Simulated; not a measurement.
# From formation energies to a reaction energy: Sc2Cu3

The calculation used DFT PBE, scalar-relativistic, plane waves, PAW. All cells share a 420 eV cutoff and Γ-centred k meshes spaced at most about 0.3 Å⁻¹ (about 0.25 or finer for metals, 2π included). No spin polarisation.

The zero of energy is the elements' standard structures at the same level; no fitted shifts are applied.

Temperature and zero-point effects are left out.

A trial structure of Sc2Cu3 (reached from: Ga3Pt2 type (P-3m1); relaxed: space group P-3m1 (No. 164), a = 4.462 Å, c = 5.447 Å) has a formation energy of 0.084 eV/atom. At its composition the lowest mixture among the elements and 2 reference phases computed alike (others may be missing) consists of these:

```json
{"phase": "ScCu (Pm-3m)", "source": "COD", "ΔE_f (eV/atom)": "-0.284"}
{"phase": "ScCu2 (I4/mmm)", "source": "Materials Project", "ΔE_f (eV/atom)": "-0.264"}
```

Problem. Write the balanced decomposition and find its energy per atom, per formula unit and per mole of formula units.

Solution. Balancing Sc and Cu gives Sc2Cu3 → ScCu + ScCu2. The left side holds 5 atoms, and the products take 2/5 (ScCu) and 3/5 (ScCu2) of them. The mixture therefore lies at 2/5 × (-0.284) + 3/5 × (-0.264) = -0.272 eV/atom. The reaction energy is -0.272 − (0.084) = -0.356 eV/atom. Times 5 atoms that is -1.780 eV per Sc2Cu3, and times 96.485 it is -172 kJ per mole of Sc2Cu3. Decomposition is downhill, so the trial structure is unstable against this mixture.
